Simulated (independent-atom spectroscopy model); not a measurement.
**X-ray reflectivity of SiO₂ / Au / TiN / ZrO₂ / Al₂O₃**

Calculated: specular X-ray reflectivity by Parratt recursion with Névot-Croce roughness and Henke factors; no beam divergence or background; θ is the grazing angle of incidence, not 2θ. Photon energy 8047.8 eV; layers from the top.

| layer | density (g/cm³) | thickness (nm) | roughness of its top (nm) |
| --- | --- | --- | --- |
| SiO₂ | 1.96 | 25.9 | 0.39 |
| Au | 17.3 | 4.45 | 0.93 |
| TiN | 4.8 | 7.38 | 0.26 |
| ZrO₂ | 5.24 | 9.14 | 0.75 |
| Al₂O₃ | 3.95 | substrate | 0.65 |

(θ (°), log₁₀ R): (0.070, 0.00), (0.090, -0.01), (0.110, -0.01), (0.130, -0.01), (0.150, -0.01), (0.170, -0.02), (0.190, -0.02), (0.210, -0.04), (0.230, -0.08), (0.250, -0.18), (0.270, -0.12), (0.290, -0.09), (0.310, -0.10), (0.330, -0.16), (0.350, -0.25), (0.370, -0.33), (0.390, -0.33), (0.410, -0.31), (0.430, -0.32), (0.450, -0.37), (0.470, -0.45), (0.490, -0.55), (0.510, -0.62), (0.530, -0.65), (0.550, -0.66), (0.570, -0.69), (0.590, -0.76), (0.610, -0.85), (0.630, -0.96), (0.650, -1.05), (0.670, -1.09), (0.690, -1.13), (0.710, -1.18), (0.730, -1.27), (0.750, -1.40), (0.770, -1.54), (0.790, -1.65), (0.810, -1.70), (0.830, -1.72), (0.850, -1.76), (0.870, -1.86), (0.890, -2.03), (0.910, -2.28), (0.930, -2.53), (0.950, -2.66), (0.970, -2.67), (0.990, -2.68), (1.010, -2.76), (1.030, -2.96), (1.050, -3.34)

The reflectivity stays below one half from 0.37° on. Away from its ends the grid shows 1 minimum deeper than 0.02 in log₁₀ R, and log₁₀ R is -3.3 at 1.05°.
